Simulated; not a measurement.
NbS2Br2:
```yaml
crystal:
  lattice:
    - [3.30869, 5.68590, 0.00000]
    - [-3.30869, 5.68590, 0.00000]
    - [-2.40469, 0.00000, 6.57860]
  atoms:
    - { symbol: Nb, position: [0.12556, 0.12556, 0.00000] }
    - { symbol: Nb, position: [0.87444, 0.87444, 0.00000] }
    - { symbol: S, position: [0.85935, 0.14065, 0.69119] }
    - { symbol: S, position: [0.14065, 0.85935, 0.30881] }
    - { symbol: S, position: [0.32430, 0.67570, 0.13193] }
    - { symbol: S, position: [0.67570, 0.32430, 0.86807] }
    - { symbol: Br, position: [0.97397, 0.43361, 0.23376] }
    - { symbol: Br, position: [0.02603, 0.56639, 0.76624] }
    - { symbol: Br, position: [0.43361, 0.97397, 0.76624] }
    - { symbol: Br, position: [0.56639, 0.02603, 0.23376] }
```

Relaxed with r²SCAN+D4.

Task: Give charges and volumes of the independent atoms from Bader basins, the unnamed program at the r²SCAN+D4 level (PAW).

Result: 

```json
[
 {"atom": "Nb1", "Bader charge (e)": "+1.76", "Bader volume (Å³)": "12.4"},
 {"atom": "S3", "Bader charge (e)": "-0.35", "Bader volume (Å³)": "25.0"},
 {"atom": "S5", "Bader charge (e)": "-0.33", "Bader volume (Å³)": "23.1"},
 {"atom": "Br7", "Bader charge (e)": "-0.54", "Bader volume (Å³)": "31.3"}
]
```

Space group C2/m. The first step of the workflow began from a Materials Project structure, measured or hypothetical; the Crystallography Open Database copy checked does not list it. Whether it is the stable phase at ambient conditions was not checked. The cell was relaxed with r²SCAN+D4 under the symmetry of its start; its stability against distortions is not shown here. No spin polarisation was allowed.

Potentials: the later of the program's two PAW sets.
